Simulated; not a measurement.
BiPd: stiffness from a series of strains

```yaml
crystal:
  lattice:
    - [4.23000, 0.00000, 0.00000]
    - [-2.11500, 3.66329, 0.00000]
    - [0.00000, 0.00000, 5.69000]
  atoms:
    - { symbol: Bi, position: [0.33333, 0.66667, 0.25000] }
    - { symbol: Bi, position: [0.66667, 0.33333, 0.75000] }
    - { symbol: Pd, position: [0.00000, 0.00000, 0.00000] }
    - { symbol: Pd, position: [0.00000, 0.00000, 0.50000] }
```

Atoms are numbered in the order listed.

The cell is COD entry 9004224, as deposited and not checked against the literature; nothing was relaxed.

Spin polarisation is left out, and whether a magnetic state lies lower isn't shown here.

No spin–orbit coupling, which matters for the heavy atoms here.

Computed with DFT, PBEsol, all-electron LAPW, scalar-relativistic.

Numerical set-up: a Γ-centred 9×9×6 k mesh, Fermi–Dirac smearing of 0.03 eV, basis error target 0.5 meV/atom, no spin polarisation.

The strain is applied along the Cartesian axes of the cell as listed (the other components stay zero). Fractional coordinates are held (clamped ions).

σ is the change of stress from the unstrained cell, whose pressure is 0.20 GPa (positive in compression); in σ tension is positive, so slopes are stress–strain coefficients at that pressure. In a metal the k mesh adds noise.

Only quantities that a quadratic follows smoothly over the whole series are listed; rougher ones are left out.

```
    εzz  σzz (GPa)  σxx (GPa)
-0.0200      -2.85      -1.91
-0.0100      -1.32      -0.94
 0.0000       0.00       0.00
 0.0200       2.54       1.65
```

Problem. Fit the series and read off the stiffness at zero strain.

Solution. Least-squares fits y = p0 + p1 x + p2 x² to the rows give σzz (GPa): p1 = 134, p2 = -450; σxx (GPa): p1 = 89.1, p2 = -310. So C33 = 134 GPa and C13 = 89 GPa, for these axes.

Problem. One run, at εzz = 0.0100, is withheld. Predict its row.

Solution. The fits give 1.33, 0.85; the run gave 1.28, 0.87.

Time and hardware: 5 timed runs behind this (inputs of 4 atoms) needed 1.9 to 4 min of wall time each (median 1.9 min), on one thread of Arm Neoverse V1 or Arm Neoverse V2. Launch command: `dft run input.yaml --threads 1 --pin off --max-ram 4096MiB --backend cpu --events-out ev --progress --plain --runs-dir out`. The hosts were shared, and the program was a development build.
